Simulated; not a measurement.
NbC (rock salt) is sheared across one {100} plane: the third cell vector gains the shift, so faults repeat every 6.7 Å. The cut lies between planes 2.24 Å apart; the cell height is held.

```xyz
6
Lattice="3.1692 0.0000 0.0000 0.0000 3.1692 0.0000 1.5846 1.5846 6.7228" Properties=species:S:1:pos:R:3 pbc="T T T"
C      1.3205     1.3205     5.6023
C      1.3205     1.3205     1.1205
C      2.9051     2.9051     3.3614
Nb     2.9051     2.9051     5.6023
Nb     2.9051     2.9051     1.1205
Nb     1.3205     1.3205     3.3614
```

In-plane vectors a = (3.169, 0.000) Å, b = (0.000, 3.169) Å, area 10.04 Å². The shift is s times the vector a (length 3.169 Å), so s = 1 restores the start. Atoms relax along the normal only. γ = [E(shift) − E(0)] / area.

The numbers are results of r2SCAN (plane waves to 500 eV, PAW, scalar-relativistic), not measurements. k mesh 13×13×13 (Γ-centred), Fermi-Dirac smearing 0.05 eV. E is the zero-smearing estimate. With partly filled bands, the k mesh leaves noise in γ, roughly 0.02 J/m² as judged from a few cases. Faults lie only 6.7 Å apart, and holding the cell height raises γ above its relaxed value. NbC is run without spin polarisation. NbC was relaxed with its symmetry unable to fall. γ is measured from zero shift. The last digit holds for this mesh only.

| s | γ (J/m²) |
|---|---|
| 0.000 | 0.00 |
| 0.083 | 0.27 |
| 0.167 | 0.94 |
| 0.250 | withheld |
| 0.333 | 2.36 |
| 0.417 | 2.76 |
| 0.500 | 2.89 |
| 0.583 | 2.76 |
| 0.667 | 2.36 |
| 0.750 | withheld |
| 0.833 | 0.94 |
| 0.917 | 0.27 |

Task: Fit a Fourier form (three harmonics of 1 − cos and sin) to the given rows and predict γ at s = 0.750.

Result: Least squares on the 10 given rows: γ = (1.437)·[1 − cos(2πs)] + (0.136)·[1 − cos(4πs)], in J/m²; root-mean-square residual 0.011 J/m². At 0.750 the fit gives 1.71 J/m²; the calculation gives 1.71 J/m², the same to the digits shown. 

(The slope of γ gives the shear force per area between the displaced halves; near zero shift its curvature is an elastic stiffness.)
